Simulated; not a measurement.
A generator proposed this cell of Li₂Pt.

```cif
data_structure
_symmetry_space_group_name_H-M 'P-3m1'
_symmetry_Int_Tables_number 164
_cell_length_a 3.0579
_cell_length_b 3.0579
_cell_length_c 7.0565
_cell_angle_alpha 90.000
_cell_angle_beta 90.000
_cell_angle_gamma 120.000
_cell_volume 57.14
loop_
_atom_site_label
_atom_site_type_symbol
_atom_site_symmetry_multiplicity
_atom_site_Wyckoff_symbol
_atom_site_fract_x
_atom_site_fract_y
_atom_site_fract_z
_atom_site_occupancy
Li1 Li 2 d 0.66667 0.33333 0.67267 1
Pt1 Pt 1 a 0.00000 0.00000 0.00000 1
```

Level of theory: DFT PBE, scalar-relativistic, plane waves, PAW. Cutoff 420 eV; k points 6×6×4 on the computed 3-atom cell (Γ-centred); Gaussian smearing, width 0.10 eV; no spin polarisation.

Formation energies are uncorrected and refer to the elements' standard structures at the same level.

Question: What does a single point on this coarse mesh give?

Answer: The pressure is -11.0 GPa (the mean over three directions, positive in compression), the largest force is 0.92 eV/Å, and the energy is −0.18 eV/atom against the elements. The shortest distance is 2.91 Å.

Question: How much does it gain on relaxing, and where does it end?

Answer: Relaxing gains about 0.22 eV/atom (the start's value is from the coarse mesh, so the gain is rough) in 10 ionic steps and ends at −0.40 eV/atom on the finer mesh. The symmetry stays P-3m1 (No. 164). The volume per atom shrinks by 19.9 %, from 19.0 to 15.3 Å³. The shortest distance goes from 2.91 Å (Li–Pt) to 2.61 Å (Li–Pt). Conventional cell: a = 2.794 Å, c = 6.774 Å. Li has 3 Pt at 2.61 Å, 6 Li at 2.79 Å and 3 Li at 3.11 Å; Pt has 6 Li at 2.61 Å and 6 Pt at 2.79 Å.

The last run used an 18×18×8 mesh (in the run's order of axes) for its 3-atom cell and Gaussian smearing of 0.10 eV. Spin–orbit coupling, which can matter for Pt, is left out. The relaxation can't lower the symmetry of the start. A later test with randomly moved atoms came back to the same energy, though modes that don't fit the test's cell weren't probed.

Wall-clock times with 3 atoms in the input, where recorded: PBE single point, 0.58 s; PBE cell relaxation (2 runs), 3.9 to 16 s each. They ran on one thread of AMD EPYC 9R45 (Zen 5). Launch command: `dft run input.yaml --threads 1 --pin off --max-ram 2048MiB --backend cpu --events-out ev --progress --plain --runs-dir out`. This isn't a like-for-like benchmark. The hosts were shared with other jobs. The program was a development build.
